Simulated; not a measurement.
An input:

Input:
```yaml
crystal:
  lattice:
    - [3.2793504766, 0.0, 0.0]
    - [-1.6396752383, 2.8400008206, 0.0]
    - [0.0, 0.0, 5.2936925963]
  atoms:
    - { symbol: Zn, position: [0.6666666667, 0.3333333333, 0.0021289827] }
    - { symbol: Zn, position: [0.3333333333, 0.6666666667, 0.5021289827] }
    - { symbol: O, position: [0.6666666667, 0.3333333333, 0.6230710173] }
    - { symbol: O, position: [0.3333333333, 0.6666666667, 0.1230710173] }
kpoints:
  mp_grid: { grid: [10, 10, 5] }
  band_path:
    path:
      - [[0.0, 0.0, 0.0], [0.5, 0.0, 0.0], [0.3333333333, 0.3333333333, 0.0], [0.0, 0.0, 0.0], [0.0, 0.0, 0.5], [0.5, 0.0, 0.5], [0.3333333333, 0.3333333333, 0.5], [0.0, 0.0, 0.5]]  # Γ-M-K-Γ-A-L-H-A
      - [[0.5, 0.0, 0.5], [0.5, 0.0, 0.0]]  # L-M
      - [[0.3333333333, 0.3333333333, 0.5], [0.3333333333, 0.3333333333, 0.0]]  # H-K
      - [VBM, CBM]
    npoints: 12
basis: { xc_grid: 2 }
hamiltonian:
  xc: pbe
  pseudopotentials: { kind: paw }
scf:
  n_extra_bands: 8
  convergence: { dr2_threshold: 0.0000000001 }
  occupations: { method: fixed }
checkpoint: { write: static.run }
output:
  forces: true
  stress: true
  eigenvalues: true
  cutoff_correction: 700 eV
  dos:
    e_range: [-15.0, 12.0]
    de: 0.05
    nscf_kmesh: { grid: [15, 15, 8] }
    projected: { site_lists: { cell: [O, Zn] } }
```

Question: How many symmetry operations and irreducible k-points will the run report?

Answer: 12 operations, 42 of 500 k-points.

Question: With a cutoff of 420 eV, how many plane waves at Γ?

Answer: 989.

It took roughly 14 core-seconds on shared server cores.

Space group P6_3mc (wurtzite). The PBE relaxation kept the symmetry of its start.

Potentials: the later of the program's two PAW sets.

The program is a plane-wave DFT code.
